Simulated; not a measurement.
The relaxed structure here is a generated cell of Si2W: the first start was made by placing the elements on the sites of a structure type, and the end was not matched to a known phase here, so it may be hypothetical. Known forms of Si2W include space group No. 139.

A relaxed structure of Si₂W. Calculation: PBEsol (plane waves to 420 eV, PAW, scalar-relativistic).

```cif
data_Si2W
_chemical_formula_sum 'W1 Si2'
_space_group_name_H-M_alt 'P 1'
_space_group_IT_number 1
_cell_length_a 2.92252
_cell_length_b 2.92252
_cell_length_c 5.82613
_cell_angle_alpha 90.000
_cell_angle_beta 90.000
_cell_angle_gamma 120.000
loop_
_space_group_symop_operation_xyz
  'x, y, z'
loop_
_atom_site_label
_atom_site_type_symbol
_atom_site_fract_x
_atom_site_fract_y
_atom_site_fract_z
_atom_site_occupancy
W1 W 0.00000 0.00000 0.00000 1
Si1 Si 0.33333 0.66667 0.33024 1
Si2 Si 0.66667 0.33333 0.66976 1
```

Determine the symmetry and give the standard cell with its independent sites.

Space group P-3m1 (No. 164); a = 2.9225 Å, b = 2.9225 Å, c = 5.8261 Å, α = 90.00°, β = 90.00°, γ = 120.00°

```tsv
atom	site	symmetry	x	y	z
W	1a	-3m.	0.0000	0.0000	0.0000
Si	2d	3m.	0.3333	0.6667	0.3302
```

Give the shortest distances between elements (the closest pairs, up to four, under 3.6 Å).

Si–W 2.56 Å; Si–Si 2.60 Å; W–W 2.92 Å.

| Quantity | Value |
|---|---|
| Volume per atom | 14.37 Å³ |
| Density | 9.25 g/cm³ |
| Band gap | zero (metallic) |
| Density of states at the Fermi level | about 0.48 states/eV/atom (0.05 eV Fermi–Dirac broadening, 18×18×8 k-mesh) |

No spin polarisation in the result.

The run could not lose the symmetry of its start; a randomly shaken copy of 6 atoms returns to this structure.
